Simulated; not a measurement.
Input:

Input:
```yaml
crystal:
  lattice:
    - [5.0383332516, 1.7859987126, 0.0]
    - [-5.0383332516, 1.7859987126, 0.0]
    - [-1.4257132411, 0.0, 6.9605184139]
  atoms:
    - { symbol: V, position: [0.2417238801, 0.7582761199, 0.1768230696] }
    - { symbol: V, position: [0.7582761199, 0.2417238801, 0.8231769304] }
    - { symbol: Cd, position: [0.0, 0.0, 0.5] }
    - { symbol: O, position: [0.0970963913, 0.9029036087, 0.2464002979] }
    - { symbol: O, position: [0.9029036087, 0.0970963913, 0.7535997021] }
    - { symbol: O, position: [0.2411990948, 0.7588009052, 0.8954633726] }
    - { symbol: O, position: [0.7588009052, 0.2411990948, 0.1045366274] }
    - { symbol: O, position: [0.3684107054, 0.6315892946, 0.3718013465] }
    - { symbol: O, position: [0.6315892946, 0.3684107054, 0.6281986535] }
kpoints:
  mp_grid: { grid: [7, 7, 4] }
basis: { xc_grid: 2 }
hamiltonian:
  xc: pbesol
  pseudopotentials: { kind: paw }
scf:
  occupations: { method: fixed }
output:
  optics: { e_range: [0.0, 15.0], de: 0.05, sigma: 0.1, bands: { spectra_wanted_up_to: 12 eV } }
```

Output (shortened):

```
output.optics: the spectra are integrated over the Brillouin zone by k·p interpolation around the k-points, where levels, occupations, output.optics.sigma and …
Pseudopotentials: kind: paw
Pseudopotential: V, paw, valence charge 13
Pseudopotential: Cd, paw, valence charge 20
Pseudopotential: O, paw, valence charge 6
Functional definition: PBEsol
Crystal: 9 atoms, lattice volume = 125.268 Å³
Basis set: ecut = 420 eV, 2435 PW (Γ), exchange–correlation on 72×72×96 points (8 copies of the dense FFT grid, shifted against one another)
Bands: 50, of which v1, the nominal top of the filled ones, is band 41 counted from 1 (40 counted from 0)
Symmetry: 4 space group operations
Space group: C2/m (ITA 12), of the structure as read, at distance tolerance 5.0e-5 Å
k-points: 60 of 196
PAW frozen core: V, regenerated for the run's functional, and the local potential with it
PAW frozen core: Cd, regenerated for the run's functional, and the local potential with it
PAW frozen core: O, regenerated for the run's functional, and the local potential with it
Initial wavefunctions: pseudopotential atomic-orbital guess
Eigensolver: davidson
Functional: x = pbesol(κ = 0.804, μ = 0.12345679012345678), c = pbesol(β = 0.046)
SCF iter   1: F=—  HF=-17323.621075 eV  |F-HF|=—  |Δ(HF+E_count)|=         —  Δρ=1.57e-2  dr2=2.80e-1  ethr=1.77e-3  ⟨swp⟩=4.7  Hψ=9569  notcnv=0  defer=289
all-band conjugate gradients solve this SCF's bands
preconditioner: auto → Resta (q_TF=auto, 2.542 Å⁻¹)
SCF iter   2: F=—  HF=-17323.599937 eV  |F-HF|=—  |Δ(HF+E_count)|=   2.11e-2  Δρ=1.30e-2  dr2=2.40e-1  ethr=3.41e-4  ⟨swp⟩=2.0  Hψ=4863  notcnv=0  defer=414
SCF iter   3: F=—  HF=-17323.572856 eV  |F-HF|=—  |Δ(HF+E_count)|=   2.71e-2  Δρ=3.35e-3  dr2=1.13e-2  ethr=2.92e-4  ⟨swp⟩=2.0  Hψ=4001  notcnv=0  defer=420
SCF iter   4: F=—  HF=-17323.571237 eV  |F-HF|=—  |Δ(HF+E_count)|=   1.62e-3  Δρ=1.14e-3  dr2=1.61e-3  ethr=1.38e-5  ⟨swp⟩=2.0  Hψ=4411  notcnv=0  defer=420
SCF iter   5: F=—  HF=-17323.571185 eV  |F-HF|=—  |Δ(HF+E_count)|=   5.21e-5  Δρ=5.49e-4  dr2=2.71e-4  ethr=1.96e-6  ⟨swp⟩=2.0  Hψ=3769  notcnv=0  defer=420
SCF iter   6: F=—  HF=-17323.571255 eV  |F-HF|=—  |Δ(HF+E_count)|=   6.97e-5  Δρ=1.31e-4  dr2=2.68e-5  ethr=3.30e-7  ⟨swp⟩=2.2  Hψ=3947  notcnv=0  defer=217
SCF iter   7: F=—  HF=-17323.571179 eV  |F-HF|=—  |Δ(HF+E_count)|=   7.53e-5  Δρ=4.34e-5  dr2=2.98e-6  ethr=3.27e-8  ⟨swp⟩=2.0  Hψ=4327  notcnv=0  defer=183
SCF iter   8: F=—  HF=-17323.571181 eV  |F-HF|=—  |Δ(HF+E_count)|=   1.78e-6  Δρ=3.27e-5  dr2=1.33e-6  ethr=3.64e-9  ⟨swp⟩=2.0  Hψ=4739  notcnv=0  defer=183
SCF iter  16: F=-17323.571182 eV  HF=-17323.571182 eV  |F-HF|=7.28e-12  |Δ(HF+E_count)|=  3.64e-12  Δρ=3.84e-8  dr2=2.78e-12  ethr=1.00e-12  ⟨swp⟩=9.1  Hψ=8251  notcnv=0
SCF 1 converged in 16 iterations: F = -17323.571182 eV  dr2 = 2.78e-12
NSCF: frozen V_eff on 60 k-points
Optics k sum: 0 of 60 k-points
Optics k sum: 3 of 60 k-points
Optics k sum: 6 of 60 k-points
Optics k sum: 9 of 60 k-points
Optics k sum: 12 of 60 k-points
Optics k sum: 15 of 60 k-points
Optics k sum: 18 of 60 k-points
Optics k sum: 21 of 60 k-points
Optics k sum: 24 of 60 k-points
Optics k sum: 27 of 60 k-points
Optics k sum: 30 of 60 k-points
Optics k sum: 33 of 60 k-points
Optics k sum: 36 of 60 k-points
Optics k sum: 39 of 60 k-points
Optics k sum: 42 of 60 k-points
Optics k sum: 45 of 60 k-points
Optics k sum: 48 of 60 k-points
Optics k sum: 51 of 60 k-points
Optics k sum: 54 of 60 k-points
Optics k sum: 57 of 60 k-points
Optics k sum: 60 of 60 k-points
Optics k sum: 0 of 60 k-points
Optics k sum: 3 of 60 k-points
Optics k sum: 6 of 60 k-points
Optics k sum: 9 of 60 k-points
Optics k sum: 12 of 60 k-points
Optics k sum: 15 of 60 k-points
Optics k sum: 18 of 60 k-points
Optics k sum: 21 of 60 k-points
Optics k sum: 24 of 60 k-points
Optics k sum: 27 of 60 k-points
Optics k sum: 30 of 60 k-points
Optics k sum: 33 of 60 k-points
Optics k sum: 36 of 60 k-points
Optics k sum: 39 of 60 k-points
Optics k sum: 42 of 60 k-points
Optics k sum: 45 of 60 k-points
Optics k sum: 48 of 60 k-points
Optics k sum: 51 of 60 k-points
Optics k sum: 54 of 60 k-points
Optics k sum: 57 of 60 k-points
Optics k sum: 60 of 60 k-points
NSCF: frozen V_eff on 1 k-points
NSCF: frozen V_eff on 1 k-points
NSCF: frozen V_eff on 1 k-points
NSCF: frozen V_eff on 1 k-points
NSCF: frozen V_eff on 1 k-points
NSCF: frozen V_eff on 1 k-points
NSCF: frozen V_eff on 1 k-points
output.optics: what the bands over the 72 summed would add to eps1, eps2 and the energy-loss function is held between a lower and an upper bound (11 Lanczos …
SCF converged after 16 iterations
Free energy (F): -17323.571182 eV
Harris-Foulkes:  -17323.571182 eV  (|F-HF|=7.28e-12)
Internal energy: -17323.571182 eV  (E = F + TS)
E sigma→0 (E₀):  -17323.571182 eV
Fermi energy:    4.911738 eV
--- Per-component energies (eV) ---
  E_band       = -1197.658907
  E_kinetic    = 2221.128633
  E_local      = -9812.879000  (includes V_loc(G=0)·N_el)
  E_nonlocal   = 230.168687
  E_hartree    = 4205.429448
  E_xc         = -867.271371
  E_vxc        = -1105.798115  (∫ρ·V_xc dr)
  E_paw        = -7096.000725  (= ΣΔE_a)
  E_vpaw       = -1141.153057  (= ΣTr[D̂ρ^β])
  E_aug_tail   = 0.015062  (compensation charges beyond the density's cutoff)
  E_ewald      = -6205.014962
  E_core_change = 0.853045  (= ΣΔE_core)
  E_smearing   =  0.000000  (= −TS)
  E_closure    =  0.000000  (closes the sum)
  Σ components = -17323.571182   (vs F -17323.571182, Δ=0.00e0)
  [band-id]    e_kinetic+e_local+e_nonlocal+2·e_hartree+e_vxc+e_vpaw+e_augmentation_tail = -1197.658894   (vs E_band -1197.658907, Δ=1.26e-5)
--- Band table (eV; the first three rows and the last of 60) ---
  k-point 0: bands = ["-94.4834", "-58.6515", "-58.6389", "-55.6507", "-55.5964", "-55.5824", "-32.7687", "-32.7671", "-32.7331", "-32.6280", "-32.6171", "-32.5761", "-12.7396", "-11.4331", "-11.3690", "-11.0588", "-10.8748", "-10.8371", "-1.2801", "-1.2327", "-0.9283", "-0.8123", "-0.5455", "0.1881", "0.3250", "1.2590", "1.5231", "2.0956", "2.4459", "2.4679", "2.6644", "2.7144", "3.1221", "3.1268", "3.3945", "3.5511", "3.9257", "3.9893", "4.0717", "4.1982", "4.8425", "7.6458", "8.2805", "8.8542", "8.9563", "9.1199", "9.5064", "9.9247", "10.2313", "10.4109"]
  k-point 1: bands = ["-94.4834", "-58.6515", "-58.6389", "-55.6507", "-55.5964", "-55.5824", "-32.7687", "-32.7671", "-32.7329", "-32.6282", "-32.6171", "-32.5761", "-12.7276", "-11.5175", "-11.3233", "-11.0329", "-10.8699", "-10.8414", "-1.2836", "-1.2330", "-0.9256", "-0.8051", "-0.5441", "0.1852", "0.3588", "1.1632", "1.6391", "2.0526", "2.3349", "2.4770", "2.5210", "2.9228", "2.9951", "3.2183", "3.5160", "3.6031", "3.8412", "3.8689", "4.0713", "4.2908", "4.8658", "7.7256", "8.2146", "8.7531", "9.0712", "9.1264", "9.4960", "9.6213", "10.3031", "10.6083"]
  k-point 2: bands = ["-94.4834", "-58.6515", "-58.6389", "-55.6507", "-55.5964", "-55.5824", "-32.7687", "-32.7670", "-32.7328", "-32.6283", "-32.6170", "-32.5761", "-12.7151", "-11.5719", "-11.3061", "-11.0091", "-10.8621", "-10.8484", "-1.2871", "-1.2334", "-0.9235", "-0.7969", "-0.5427", "0.1822", "0.3963", "1.0836", "1.8267", "1.9247", "2.2007", "2.4191", "2.6002", "2.8702", "3.0390", "3.3202", "3.6359", "3.6670", "3.7162", "3.7515", "4.0729", "4.3549", "4.8819", "7.8388", "8.1149", "8.6963", "9.1332", "9.2113", "9.3561", "9.4853", "10.2760", "10.8234"]
  k-point 59: bands = ["-94.4834", "-58.6515", "-58.6389", "-55.6507", "-55.5964", "-55.5824", "-32.7690", "-32.7672", "-32.7329", "-32.6281", "-32.6171", "-32.5761", "-12.7072", "-11.4205", "-11.2663", "-11.0852", "-10.9652", "-10.8642", "-1.2856", "-1.2224", "-0.9470", "-0.7306", "-0.5376", "0.1849", "0.3619", "0.9181", "1.2652", "1.5578", "2.5627", "2.6789", "2.6795", "2.9367", "2.9769", "3.3463", "3.4467", "3.7460", "3.8305", "4.0922", "4.1003", "4.6417", "4.7170", "7.8717", "8.2424", "8.5758", "9.0576", "9.0866", "9.4380", "9.6771", "10.2270", "10.5029"]
  band table: 50 of 50 bands, residual norms ≤ 1.0e-3 eV
```

Cost: very roughly 7 core-minutes on shared cores.

The workflow started from a Materials Project entry (that database holds measured and hypothetical structures alike); the Crystallography Open Database files this formula in space group No. 12, but the cells were not matched. Its standing as an ambient phase is unchecked. The cell was relaxed with PBEsol under the symmetry of its start; whether a distortion lowers the energy is not shown. The run is not spin-polarised. No Hubbard U is applied. Spin–orbit coupling is left out wherever it is not named.

Potentials: the later of the program's two PAW sets.

The program is a plane-wave DFT code.
